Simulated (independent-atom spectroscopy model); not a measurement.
Photoelectron survey of YAlGe

Material: YAlGe, density 5.135 g/cm³ (from a cell in the Crystallography Open Database). Peak areas are calculated for a homogeneous solid (computed cross sections, dipole angular factors, TPP-2M paths, tabulated binding energies of the elements, no chemical shifts). The TPP-2M gap parameter is set to 0, which shortens the paths if the solid is an insulator. Listed are full shells bound by more than 14 eV, with kinetic energy above 150 eV and area above 1 % of the strongest (a doublet is listed only if both partners pass the cuts on binding and kinetic energy, and then whole if its stronger partner passes 1 %); Auger lines and the 2s levels of N, O and F are left out, and shallow levels are bands in real solids.

Conditions: photon energy 1486.7 eV, 54.7° between source and analyser.

```csv
binding energy (eV),assignment,relative intensity
23.1,Y 4p3/2,8.4
24.4,Y 4p1/2,4.4
29.2,Ge 3d5/2,11.8
29.8,Ge 3d3/2,8.1
43.8,Y 4s,4.6
72.6,Al 2p,7.3
117.8,Al 2s,10.1
120.8,Ge 3p3/2,32.0
124.9,Ge 3p1/2,16.6
155.8,Y 3d5/2,46.0
157.7,Y 3d3/2,31.6
180.1,Ge 3s,16.0
298.8,Y 3p3/2,57.2
310.6,Y 3p1/2,29.2
392.0,Y 3s,22.7
1217.0,Ge 2p3/2,100.0
1248.1,Ge 2p1/2,47.8
```

Q: How do the shares of the listed intensity compare with the atomic fractions?

A: Ge: 51.2 % of the intensity, 33.3 % of the atoms; Y: 45.0 % of the intensity, 33.3 % of the atoms; Al: 3.9 % of the intensity, 33.3 % of the atoms. Subshell cross sections and mean free paths differ from peak to peak.
